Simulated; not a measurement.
CuCl (zinc blende): values from a third-order Birch-Murnaghan fit to a volume scan beside measured ones. Computed values: PBEsol (plane waves to 420 eV, PAW, scalar-relativistic). CuCl is run without spin polarisation. CuCl was relaxed with its symmetry unable to fall. The relaxation of CuCl began in R3m and ended in this group.

| quantity | reference | kind |
|---|---|---|
| Lattice constant a (Å) | 5.4093 | measured at or taken to low temperature |
| Bulk modulus B₀ (GPa) | 38.1 | measured, room temperature or unstated |

References as given in: arXiv:1206.3780; Abhijith M. Gopakumar, M. K. Gupta, R. Mittal et al., Physical Chemistry Chemical Physics (2017), arXiv:1612.07068. Values not taken to low temperature hold thermal and zero-point shifts that a static calculation lacks, so small differences there are no errors of the method.

Problem. What does PBEsol give, and how far is that from the reference?

Solution. 
| quantity | PBEsol | difference |
|---|---|---|
| Lattice constant a (Å) | 5.290 | -2.2 % |
| Bulk modulus B₀ (GPa) | 62.7 | +64.6 % |

PBEsol underestimates the lattice constant a by 2.2 %. Both values are for the zinc-blende phase, and Cu⁺ has a full d shell, so neither another phase nor a missed magnetic state explains the difference. The bulk modulus is overestimated along with the too short bonds.

(A scan under strain: stresses follow from slopes of the energy per volume, elastic moduli from its curvatures.)
